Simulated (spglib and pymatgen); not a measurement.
Ga2HgTe4: a form to analyse

```cif
data_Ga4Hg2Te8
_chemical_formula_sum 'Ga4 Hg2 Te8'
_space_group_name_H-M_alt 'I-4'
_space_group_IT_number 82
_space_group_name_Hall 'I -4'
_cell_length_a 6.20322
_cell_length_b 6.20322
_cell_length_c 11.91791
_cell_angle_alpha 90.000
_cell_angle_beta 90.000
_cell_angle_gamma 90.000
loop_
_atom_site_label
_atom_site_type_symbol
_atom_site_symmetry_multiplicity
_atom_site_Wyckoff_symbol
_atom_site_fract_x
_atom_site_fract_y
_atom_site_fract_z
_atom_site_occupancy
Ga1 Ga 2 b 0.00000 0.00000 0.50000 1
Ga2 Ga 2 d 0.50000 0.00000 0.25000 1
Hg1 Hg 2 a 0.00000 0.00000 0.00000 1
Te1 Te 8 g 0.25425 0.27473 0.13781 1
```

Task: List the strongest reflections for Mo Kα radiation (λ = 0.71073 Å).

Result: Simulated powder pattern, Mo Kα, λ = 0.71073 Å (kinematic, ideal powder, no thermal factors, no anomalous dispersion; the 30 strongest lines at most, above 1 %, up to 2θ = 45°):

| 2θ (°) | I/Imax (%) | hkl |
|---|---|---|
| 7.41 | 8.7 | (101) |
| 9.29 | 9.4 | (110) |
| 11.55 | 100 | (112) |
| 12.20 | 8.7 | (103) |
| 14.84 | 12 | (202) |
| 15.12 | 12 | (211)+(121) |
| 16.58 | 7.3 | (114) |
| 18.65 | 28 | (220) |
| 19.04 | 51 | (204) |
| 20.09 | 4.5 | (301) |
| 21.99 | 35 | (132)+(312) |
| 22.65 | 15 | (116) |
| 25.05 | 4.8 | (134)+(314) |
| 26.02 | 5.1 | (323)+(233) |
| 26.49 | 9.8 | (400) |
| 27.60 | 3.8 | (008) |
| 27.94 | 4.7 | (226) |
| 28.99 | 7.2 | (332) |
| 29.50 | 13 | (316)+(136) |
| 32.83 | 18 | (244)+(424) |
| 33.52 | 7.8 | (228) |
| 34.69 | 7.8 | (512)+(152) |
| 35.13 | 3.6 | (336) |
| 37.26 | 3.2 | (2 0 10) |
| 38.63 | 4.6 | (408) |
| 39.67 | 4.8 | (352)+(532) |
| 40.06 | 4.3 | (156)+(516) |
| 40.84 | 4.1 | (1 3 10)+(3 1 10) |
| 42.48 | 3.5 | (260)+(620) |
| 42.67 | 3.4 | (604) |

Coordinates from mp-16337 of the Materials Project (computed, not measured). Analysis: spglib and pymatgen, 0.01 Å.
